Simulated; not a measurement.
# HfBrF3: balancing the decomposition

Computed with DFT PBE, scalar-relativistic, plane waves, PAW. All cells share a 420 eV cutoff and Γ-centred k meshes spaced at most about 0.3 Å⁻¹ (2π included). No spin polarisation.

Formation energies are uncorrected and refer to the elements' standard structures at the same level (F₂ as a molecule). The references include crystalline Br.

These are static total energies at zero pressure. Weakly bound directions are ill-defined at this level, which has no dispersion term (HfBr4 Pa-3). Spin–orbit coupling, which can matter for Hf, is left out. The reference form of Br is held partly by dispersion forces, which this level lacks.

A trial structure of HfBrF3 (reached from: NaIO3 type (Cmmm); relaxed: space group Cmmm (No. 65), a = 5.754 Å, b = 6.196 Å, c = 4.216 Å) has a formation energy of -2.709 eV/atom. At its composition the lowest mixture among the elements and 5 reference phases computed alike (others may be missing) consists of these:

```
       phase             source  ΔE_f (eV/atom)
HfBr4 (Pa-3)  Materials Project          -1.379
 HfF4 (C2/c)  Materials Project          -3.710
```

Question: Write the balanced decomposition and find its energy per atom, per formula unit and per mole of formula units.

Answer: Balancing Hf, Br and F gives 4 HfBrF3 → HfBr4 + 3 HfF4. The left side holds 20 atoms, and the products take 5/20 (HfBr4) and 15/20 (HfF4) of them. The mixture therefore lies at 5/20 × (-1.379) + 15/20 × (-3.710) = -3.127 eV/atom. The reaction energy is -3.127 − (-2.709) = -0.418 eV/atom. Times 5 atoms that is -2.090 eV per HfBrF3, and times 96.485 it is -202 kJ per mole of HfBrF3. Decomposition is downhill, so the trial structure is unstable against this mixture.
